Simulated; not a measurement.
A starting guess for Cd:

```
CELL_PARAMETERS angstrom
      2.98000     0.00000     0.00000
     -1.49000     2.58076     0.00000
      0.00000     0.00000     5.62028
ATOMIC_POSITIONS crystal
  Cd 0.33333 0.66667 0.75000
  Cd 0.66667 0.33333 0.25000
```

Problem. What pressure does DFT-PBEsol with PAW potentials find here?

Solution. -1.7 GPa.

Problem. Cell and atoms are relaxed under the start's symmetry. What changes?

Solution. The volume shrinks by 3.3 % and the energy changes by -4 meV/atom; space group P6_3/mmc. Structure at the end of this first relaxation, on a coarse k-mesh:
```
CELL_PARAMETERS angstrom
      2.96217     0.00000     0.00000
     -1.48108     2.56531     0.00000
      0.00000     0.00000     5.49800
ATOMIC_POSITIONS crystal
  Cd 0.33333 0.66667 0.75000
  Cd 0.66667 0.33333 0.25000
```

The PBEsol relaxation kept the symmetry of its start.

Potentials: the earlier of the program's two PAW sets. The files were generated under PBE; for other functionals the program regenerates the frozen cores, and for LDA and PBEsol the local potential too.
